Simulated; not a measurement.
# NaCl and its competing phases

Computed with DFT PBE, scalar-relativistic, plane waves, PAW. All cells share a 420 eV cutoff and Γ-centred k meshes spaced at most about 0.3 Å⁻¹ (2π included). No spin polarisation.

Energies over the elements count from the elements' standard structures at the same level (Cl₂ as a molecule), with no fitted energy shifts.

All energies are static (0 K, no zero-point motion).

The competitors are the elements and 2 reference phases of this chemical system (from databases or known types: Na2Cl, NaCl), relaxed at the same level; other known phases may be missing.

The candidate was reached from: thin slice cut from a crystal along (111), changed on relaxing. The sheet is periodic along a and b; c holds vacuum.

```yaml
crystal:
  periodic: [true, true, false]
  lattice:
    - [4.54201, 0.00000, 0.00000]
    - [-2.27100, 3.93350, 0.00000]
    - [0.00000, 0.00000, 25.45122]
  atoms:
    - { symbol: Na, position: [0.00000, 0.00000, 0.29469] }
    - { symbol: Cl, position: [0.66667, 0.33333, 0.29467] }
```

**Question.** Is it stable, and against what?

**Answer.** Not the lowest form: another structure of the same formula lies lower. Its formation energy is -1.661 eV/atom. The lowest competing phase at this composition is this:

```json
{"phase": "NaCl", "space group": "Fm-3m (No. 225)", "source": "COD", "share of atoms": "1.0000", "ΔE_f (eV/atom)": "-1.848"}
```

The candidate lies 187 meV/atom above this phase. The rivals are bulk phases, so the margin includes the cost of making a free sheet. Checks: no imaginary mode on a 3×3×1 q mesh.
